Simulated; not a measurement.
Li$_{3}$Ga$_{2}$:
```yaml
crystal:
  lattice:
    - [2.16188, 1.24816, 4.59636]
    - [-2.16188, 1.24816, 4.59636]
    - [0.00000, -2.49632, 4.59636]
  atoms:
    - { symbol: Li, position: [0.59597, 0.59597, 0.59597] }
    - { symbol: Li, position: [0.40403, 0.40403, 0.40403] }
    - { symbol: Li, position: [0.00000, 0.00000, 0.00000] }
    - { symbol: Ga, position: [0.19871, 0.19871, 0.19871] }
    - { symbol: Ga, position: [0.80129, 0.80129, 0.80129] }
```

Relaxed with r²SCAN. Special points in fractions of this cell's reciprocal vectors: Γ (0.000, 0.000, 0.000); T (0.500, 0.500, 0.500); H2 (0.784, 0.216, 0.500); H0 (0.500, -0.216, 0.216); L (0.500, 0.000, 0.000); S0 (0.358, -0.358, 0.000); S2 (0.642, 0.000, 0.358); F (0.500, 0.000, 0.500).

Task: List the band energies nearest the Fermi level at these points for plane-wave PAW r²SCAN.

Result: In eV from the Fermi level; about four levels below and three above (degenerate sets whole), none deeper than 8.9 eV; points with the same levels are listed once.

| k | below | above |
|---|---|---|
| Γ | -2.30 -0.81 | 0.61 0.61 1.61 |
| T | -5.07 | 0.49 0.49 1.80 1.80 |
| H2 | -6.11 -3.34 -2.61 -0.45 | 2.34 4.90 5.07 |
| L | -7.59 -6.24 -2.07 -1.18 | 1.12 1.43 1.73 |
| S0 | -6.39 -3.44 -1.77 -1.48 | 3.26 3.51 5.44 |
| F | -5.72 -2.69 -2.08 -1.71 | 1.52 6.07 6.26 |

Space group R-3m. The workflow started from a Materials Project entry (that database holds measured and hypothetical structures alike); the Crystallography Open Database files this formula in space group No. 166, but the cells were not matched. Whether it is the stable phase at ambient conditions was not checked. Symmetry was held in the r²SCAN relaxation; its stability against distortions is not shown here. Scalar-relativistic: spin–orbit coupling is off unless named, which matters more the heavier the elements.

Potentials: the later of the program's two PAW sets.
